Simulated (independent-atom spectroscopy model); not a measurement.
Model calculation of the angle-resolved photoelectron peak ratio of a uniform film on a substrate, with effective attenuation lengths from TPP-2M inelastic mean free paths (nominal band gaps) corrected for elastic scattering by the single-scattering albedo, Dirac-Hartree-Slater cross sections, magic-angle geometry in the dipole approximation. Angles are from the surface normal. Film SnO₂ (6.15 g/cm³) on SiO₂ (2.2 g/cm³), photon energy 9251.7 eV, peaks Sn 2p3/2 (film) and Si 1s (substrate).

Attenuation lengths: 6.59 nm for the film peak in the film, 8.84 nm for the substrate peak in the film and 15.2 nm in the substrate.

Problem. The model is R = R∞·[1 − exp(−d/(L_f cos θ))]/exp(−d/(L_s cos θ)), with L_f and L_s the lengths of the film and substrate peaks in the film, and R∞ = 3.193 the ratio of the two bulk signals. How thick is the film?

```
emission angle (°)  film/substrate ratio
                 0                  5.85
                10                  5.98
                20                  6.40
                30                  7.24
                40                  8.78
                45                  10.0
                50                  11.8
                55                  14.6
```

Solution. d = 8.3 nm. At normal emission 1 − exp(−d/L_f) = 0.716 and exp(−d/L_s) = 0.391, which gives R ≈ 5.85.
